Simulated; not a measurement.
Here is the system:

AlNi$_{3}$:
```
CELL_PARAMETERS angstrom
      3.51922     0.00000     0.00000
      0.00000     3.51922     0.00000
      0.00000     0.00000     3.51922
ATOMIC_POSITIONS crystal
  Al 0.00000 0.00000 0.00000
  Ni 0.00000 0.50000 0.50000
  Ni 0.50000 0.00000 0.50000
  Ni 0.50000 0.50000 0.00000
```
The run is spin-polarised; directions of the spins, atom by atom: 0 0 0 0.

This is the PBEsol-relaxed structure.

All from the unnamed program at the PBEsol level (PAW), unless another level is named. Estimate the Debye temperature from the elastic constants.

516 K.

And the elastic constants (relaxed ions, GPa)?

C11 = 265, C12 = 172, C44 = 143.

Space group Pm-3m (Cu3Au type). The cell was relaxed with PBEsol under the symmetry of its start. The final state is ferromagnetic, the only order run, not a proven ground state. As this level gives no gap, shear constants depend on the k-mesh and smearing (Fermi–Dirac, 0.1 eV here).

Potentials: the earlier of the program's two PAW sets. The files were generated under PBE; for other functionals the program regenerates the frozen cores, and for LDA and PBEsol the local potential too.
